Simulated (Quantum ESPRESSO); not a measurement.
# Band energies of PbS

```xyz
4
Lattice="2.0534 -5.8084 0.0000 2.0534 5.8084 0.0000 0.0000 0.0000 4.2679" Properties=species:S:1:pos:R:3 pbc="T T T"
S      2.0534    -1.6273     3.2010
S      2.0534     1.6273     1.0670
Pb     2.0534    -4.3348     3.2010
Pb     2.0534     4.3348     1.0670
```

PBE (stringent potentials; pw.x of Quantum ESPRESSO, ONCV potentials, no spin-orbit coupling); path ΓXSRAZΓYX1A1TY,ZT; energies in eV from the valence-band maximum.

```
k (1/Å)  point  band 24  band 25  band 26  band 27  band 28  band 29  band 30  band 31
-------  -----  -------  -------  -------  -------  -------  -------  -------  -------
0.00         Γ    -3.24    -2.46    -1.92    -1.67    -0.73     4.45     4.60     4.89
0.54              -2.24    -1.51    -1.16    -0.90    -0.25     1.24     2.63     2.79
0.86         X    -1.50    -1.46    -1.40    -0.73    -0.40     1.47     1.65     1.77
1.15         S    -2.18    -1.57    -1.31    -0.54    -0.41     1.66     1.67     1.90
1.25              -2.19    -1.85    -1.51    -0.74    -0.45     1.70     1.81     2.45
1.88         R    -4.50    -3.47    -3.47    -1.54    -1.54     3.24     3.24     5.37
2.17         A    -4.58    -2.99    -2.99    -1.59    -1.59     3.08     3.08     5.75
2.60              -3.61    -2.54    -2.54    -2.15    -2.15     3.82     3.82     4.86
3.03         Z    -3.05    -1.25    -1.25    -0.14    -0.14     1.68     1.68     2.64
3.24              -2.41    -1.65    -1.29    -0.74    -0.43     2.34     2.39     2.87
3.77         Γ    -3.24    -2.46    -1.92    -1.67    -0.73     4.45     4.60     4.89
3.88              -3.21    -2.53    -1.84    -1.71    -0.72     4.23     4.60     4.92
4.31         Y    -2.79    -2.22    -1.81    -1.45    -0.72     1.14     4.34     4.60
4.40              -2.75    -2.19    -1.82    -1.39    -0.71     1.12     4.20     4.65
4.98        X1    -1.50    -1.46    -1.40    -0.73    -0.40     1.47     1.65     1.77
5.53              -4.08    -3.13    -2.33    -1.77    -1.42     2.29     3.83     5.19
5.71        A1    -4.58    -2.99    -2.99    -1.59    -1.59     3.08     3.08     5.75
6.10              -2.95    -1.37    -1.37    -0.84    -0.84     1.67     1.67     4.27
6.38         T    -1.38    -1.25    -1.25    -0.59    -0.59     1.56     1.56     3.17
6.66              -1.89    -1.65    -1.14    -0.74    -0.21     1.32     1.59     3.46
7.12         Y    -2.79    -2.22    -1.81    -1.45    -0.72     1.14     4.34     4.60
7.12         Z    -3.05    -1.25    -1.25    -0.14    -0.14     1.68     1.68     2.64
7.66         T    -1.38    -1.25    -1.25    -0.59    -0.59     1.56     1.56     3.17
```

The PBE gap is 1.05 eV and nearly direct: the edges lie at 25 % of the way from T to Y and 75 % of the way from Γ to X, the smallest direct gap within 0.02 eV of it. Another conduction extremum on the path lies within 0.02 eV, too close to call.

Spin-orbit coupling is left out; with 6p states at a band edge it can lower the gap by many tenths of an eV, most of a small gap.

Geometry relaxed with PBE+D3(BJ).

This is not the ordinary phase of the substance; no match was found in the copy of COD used, and its stability was not checked.

Letters of k points follow the standard setting of the lattice, whose axes may be ordered differently from the printed cell.
